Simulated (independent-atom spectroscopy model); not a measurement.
**X-ray reflectivity of IrO₂ / SiO₂**

Simulated: specular X-ray reflectivity by Parratt recursion with Névot-Croce roughness and Henke factors; no beam divergence or background; θ is the grazing angle of incidence, not 2θ. Photon energy 10000 eV; layers from the top.

```tsv
layer	density (g/cm³)	thickness (nm)	roughness of its top (nm)
IrO₂	11.59	4.28	0.97
SiO₂	2.2	substrate	0.9
```

| θ (°) | log₁₀ R |
| --- | --- |
| 0.1 | -0.02 |
| 0.15 | -0.03 |
| 0.2 | -0.16 |
| 0.25 | -0.31 |
| 0.3 | -0.47 |
| 0.35 | -0.65 |
| 0.4 | -0.85 |
| 0.45 | -1.07 |
| 0.5 | -1.31 |
| 0.55 | -1.58 |
| 0.6 | -1.87 |
| 0.65 | -2.19 |
| 0.7 | -2.55 |
| 0.75 | -2.98 |
| 0.8 | -3.51 |
| 0.85 | -4.26 |
| 0.9 | -5.59 |
| 0.95 | -4.79 |
| 1 | -4.43 |
| 1.05 | -4.32 |
| 1.1 | -4.32 |
| 1.15 | -4.40 |
| 1.2 | -4.53 |
| 1.25 | -4.70 |
| 1.3 | -4.91 |
| 1.35 | -5.15 |
| 1.4 | -5.44 |
| 1.45 | -5.76 |
| 1.5 | -6.14 |
| 1.55 | -6.58 |
| 1.6 | -7.13 |
| 1.65 | -7.84 |
| 1.7 | -8.45 |
| 1.75 | -8.23 |
| 1.8 | -8.07 |
| 1.85 | -8.05 |
| 1.9 | -8.13 |
| 1.95 | -8.27 |
| 2 | -8.46 |
| 2.05 | -8.69 |
| 2.1 | -8.95 |

The reflectivity stays below one half from 0.25° on. Away from its ends the grid shows 2 minima deeper than 0.02 in log₁₀ R, and log₁₀ R is -9.0 at 2.1°.
